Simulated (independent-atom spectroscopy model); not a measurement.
Calculated for a thin film: kinematic factor at the mean atomic weight, Rutherford cross section in the laboratory frame with L'Ecuyer screening, area = atoms × cross section. Energy loss, isotope splitting and nuclear resonances are left out, resolution is ideal, and atoms about as light as the ion give no peak. Conditions: 2 MeV ⁴He ions, scattering angle 170°.

Q: Which composition gives this spectrum?

| energy (keV) | relative intensity |
| --- | --- |
| 1527 | 7.9 |
| 1607 | 22.2 |
| 1819 | 100.0 |

In this model the signal per atom, relative to the largest, is 0.158 for the peak at 1527, 0.222 for the peak at 1607, 1.00 for the peak at 1819.

A. ErCoGe₂
B. Er₂CoGe₆
C. Er₂CoGe₂
D. Er₂Co₃Ge₅

A: C. Assignments: 1527 Co, 1607 Ge, 1819 Er. Intensity over signal per atom gives Co 7.9/0.158 ≈ 50, Ge 22.2/0.222 ≈ 100, Er 100.0/1.00 ≈ 100, in the ratio 1 : 2 : 2.
